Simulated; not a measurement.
SiNi2 in space group P6_3/mmc (No. 194; Si on 2d, Ni on 2c, Ni on 2a) under volume change, DFT-PBE with PAW potentials, shape and atoms relaxed at each volume.

| V (Å³/atom) | E − E(relaxed) (meV/atom) | P (GPa) |
|---|---|---|
| 10.031 | 67.3 | 23.75 |
| 10.362 | 28.1 | 14.44 |
| 10.693 | 6.6 | 6.61 |
| 11.023 | 0.0 | 0.01 |
| 11.354 | ___ | ___ |
| 11.685 | 22.3 | -10.19 |
| 12.015 | ___ | ___ |

**Question.** Fill in the missing entries.

**Answer.** 
- 11.354, E − E(relaxed) (meV/atom): 5.9
- 11.354, P (GPa): -5.54
- 12.015, E − E(relaxed) (meV/atom): 47.4
- 12.015, P (GPa): -14.09

**Question.** What does a third-order Birch–Murnaghan fit give for V₀, B₀ and B′?

**Answer.** V₀ = 11.02 Å³/atom, B₀ = 201 GPa, B′ = 4.8.

The first step of the workflow began from a Materials Project structure, measured or hypothetical; the Crystallography Open Database files this formula in space group No. 194, but the cells were not matched. Whether it is the stable phase at ambient conditions was not checked. The PBE relaxation kept the symmetry of its start; whether a distortion lowers the energy is not shown. No spin polarisation was allowed.

Potentials: the later of the program's two PAW sets.
